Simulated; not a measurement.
Mg$_{2}$Sn (fluorite or antifluorite type, Fm-3m), r²SCAN (plane waves, PAW). The conduction-band minimum lies at X, with 3 equivalent valleys. Second derivatives d²E/dk² of the lowest band at one valley (eV·Å²), along Cartesian directions:

```tsv
direction	d²E/dk²
[100]	7.325
[010]	53.37
[001]	53.37
[110]	30.37
[101]	30.37
[011]	52.63
```

Problem. Find the principal effective masses, the density-of-states mass and the conductivity mass.

Solution. Off-diagonal terms follow from H_xy = H[110] − (H_xx + H_yy)/2, and m*/mₑ = 7.620 eV·Å² over each eigenvalue: 0.14, 0.14, 1.0. One valley's DOS mass (m₁m₂m₃)^(1/3) = 0.28, conductivity mass 3/(Σ 1/mᵢ) = 0.20 mₑ.

Problem. What effective density of states Nc follows at 300 K for parabolic valleys?

Solution. Nc = 2.509e19 × 3 × (0.28)^(3/2) ≈ 1.1e19 cm⁻³.

The cell was relaxed with r²SCAN under the symmetry of its start; of distortions, only those at the zone centre were tested. Scalar-relativistic: spin–orbit coupling is off unless named, which matters more the heavier the elements.

Potentials: the later of the program's two PAW sets.

Edges and masses are those of Kohn–Sham bands, whose gap is no quasiparticle gap.
